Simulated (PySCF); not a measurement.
**HIZn (SMILES [ZnH][I]): properties at several levels of theory**

**Molecular properties.** Dipole moment: 1.33 D (CAM-B3LYP/def2-TZVPD, PySCF) [1]. Dipole moment: 1.14 D (PBE/def2-TZVPD, PySCF) [1]. Highest occupied level: -8.92 eV (CAM-B3LYP/def2-TZVPD, PySCF) [1]. Highest occupied level: -6.61 eV (PBE/def2-TZVPD, PySCF) [1]. Mean static polarisability: 62.3 bohr³ (CAM-B3LYP/def2-TZVPD, PySCF) [1]. Mean static polarisability: 66.0 bohr³ (PBE/def2-TZVPD, PySCF) [1]. Orbital gap: 8.75 eV (CAM-B3LYP/def2-TZVPD, PySCF) [1]. Orbital gap: 4.93 eV (PBE/def2-TZVPD, PySCF) [1].

[1] gas phase, geometry B3LYP-D3(BJ)/def2-TZVP.

Each value carries the errors of the level beside it; levels differ from row to row.
